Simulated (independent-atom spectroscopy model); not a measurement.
# Electron backscattering and penetration of Ce₂In₈Pt

Material: Ce₂In₈Pt, density 8.484 g/cm³ (from a DFT-relaxed cell). Monte Carlo simulation with 6000 electron tracks, free-atom Dirac elastic cross sections and the Joy-Luo stopping power; no straggling, secondaries or channelling.

Input settings:

```yaml
task: "sem"
elements: ["Ce", "In", "Pt"]
counts: [2, 8, 1]
density: 8.484   # g/cm^3
beam_energy: [7, 10, 25]   # keV
tilt: 60   # deg
```

Beam tilt 60° from the normal.

```csv
beam (keV),backscatter coefficient,mean exit energy / beam energy,depth holding 99 % of tracks (nm),median deposition depth (nm),radius holding 90 % of exits (nm)
7,0.57,0.79,200,50,110
10,0.59,0.80,330,86,200
25,0.60,0.82,1500,380,830
```

Run: 1.1 s of CPU time on 1 thread of Intel(R) Xeon(R) Processor @ 2.60GHz (shared host), peak memory 0.87 GiB.
